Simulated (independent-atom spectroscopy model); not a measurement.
## Li₄Cr₃Fe₂Sb₃O₁₆: electron-excited X-ray lines

Material: Li₄Cr₃Fe₂Sb₃O₁₆, density 4.762 g/cm³ (from a DFT-relaxed cell). Calculated thin-foil intensities (RBEB ionisation, xraylib yields and rates) for an ideal detector. Only a fixed set of main lines is modelled (Kα, Kβ; from Sc Lℓ, Lη, Lα, Lβ1-4,6,15, Lγ1-3; from Gd Mα and Mβ, which are rough), and Siegbahn partners within 80 eV are merged at their weighted mean. Lines under 0.5 % are left out.

Conditions: 80 keV beam, spectrum up to 20 keV.

Peaks as energy (keV) (assignment, relative intensity): 0.500 (Cr Lℓ, 3.1), 0.510 (Cr Lη, 0.91), 0.525 (O Kα1,2, 100.0), 0.572 (Cr Lα1,2, 19.3), 0.581 (Cr Lβ1, 6.0), 0.615 (Fe Lℓ, 1.9), 0.628 (Fe Lη, 0.51), 0.652 (Cr Lβ3,4, 1.4), 0.705 (Fe Lα1,2, 18.0), 0.718 (Fe Lβ1, 5.1), 0.792 (Fe Lβ3,4, 1.0), 3.188 (Sb Lℓ, 1.3), 3.604 (Sb Lα1,2, 34.5), 3.844 (Sb Lβ1, 15.0), 3.915 (Sb Lβ3,4, 5.7), 4.101 (Sb Lβ2,15, 4.3), 4.349 (Sb Lγ1, 1.9), 4.600 (Sb Lγ2,3, 1.2), 5.412 (Cr Kα1,2, 32.4), 5.947 (Cr Kβ1,3, 4.2), 6.400 (Fe Kα1,2, 20.6), 7.058 (Fe Kβ1,3, 2.8).

Task: How do the shares of the listed intensity compare with the atomic fractions?

Result: O: 35.6 % of the intensity, 57.1 % of the atoms; Cr: 23.9 % of the intensity, 10.7 % of the atoms; Sb: 22.7 % of the intensity, 10.7 % of the atoms; Fe: 17.7 % of the intensity, 7.1 % of the atoms. Ionisation cross sections and fluorescence yields differ from line to line. No peak is listed for Li (not excited, outside the range or under the cut).
